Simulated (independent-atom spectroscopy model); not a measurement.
Co: photoelectron survey

Material: Co, density 8.9 g/cm³ (nominal value). Simulated without chemical shifts from Dirac-Slater cross sections, dipole angular factors and TPP-2M paths; analyser transmission is flat. The TPP-2M gap parameter is set to 0, which shortens the paths if the solid is an insulator. Listed are full shells bound by more than 14 eV, with kinetic energy above 150 eV and area above 1 % of the strongest (a doublet is listed only if both partners pass the cuts on binding and kinetic energy, and then whole if its stronger partner passes 1 %); Auger lines and the 2s levels of N, O and F are left out, and shallow levels are bands in real solids.

Input settings:

```yaml
task: "xps"
elements: ["Co"]
counts: [1]
density: 8.9   # g/cm^3
photon_energy: 1486.7   # eV
source_analyser_angle: 60   # deg
valence_electrons: 9
tpp_gap_parameter: 0.0   # eV
```

Conditions: photon energy 1486.7 eV, 60° between source and analyser.

```
binding energy (eV)  assignment  relative intensity
               58.9    Co 3p3/2                17.4
               59.9    Co 3p1/2                 9.0
              101.0       Co 3s                11.3
              778.1    Co 2p3/2               100.0
              793.2    Co 2p1/2                50.9
              925.1       Co 2s                35.1
```
